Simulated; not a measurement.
TaRu:
```cif
data_RuTa
_chemical_formula_sum 'Ru1 Ta1'
_space_group_name_H-M_alt 'P4/mmm'
_space_group_IT_number 123
_space_group_name_Hall '-P 4 2'
_cell_length_a 3.05622
_cell_length_b 3.05622
_cell_length_c 3.42403
_cell_angle_alpha 90.000
_cell_angle_beta 90.000
_cell_angle_gamma 90.000
loop_
_atom_site_label
_atom_site_type_symbol
_atom_site_symmetry_multiplicity
_atom_site_Wyckoff_symbol
_atom_site_fract_x
_atom_site_fract_y
_atom_site_fract_z
_atom_site_occupancy
Ru1 Ru 1 a 0.00000 0.00000 0.00000 1
Ta1 Ta 1 d 0.50000 0.50000 0.50000 1
```

Relaxed at zero pressure with plane-wave PAW PBE.

Question: The volume is raised by 3 % and shape and atoms relax at that volume. What pressure results, and how do the axes share the change?

Answer: -7.0 GPa; a 1.0 %, b 1.0 %, c 0.9 %; the energy rises by 11 meV/atom.

Question: Give the new structure.

Answer: 
Space group P4/mmm (No. 123); a = b = 3.0877 Å, c = 3.4551 Å, α = β = γ = 90.00°

| atom | site | symmetry | x | y | z |
|---|---|---|---|---|---|
| Ru | 1a | 4/mmm | 0.0000 | 0.0000 | 0.0000 |
| Ta | 1d | 4/mmm | 0.5000 | 0.5000 | 0.5000 |

The phase is kept; no other phase was compared at this pressure.

The workflow started from an entry of the Crystallography Open Database (COD), which files this formula under 2 space groups. Whether it is the stable phase at ambient conditions was not checked. The cell was relaxed with PBE under the symmetry of its start; its stability against distortions is not shown here. No spin polarisation was allowed. Axis ratios of metals converge slowly with the k-mesh, so a and c are less sure than the volume. Spin–orbit coupling is left out wherever it is not named.

Potentials: the later of the program's two PAW sets.
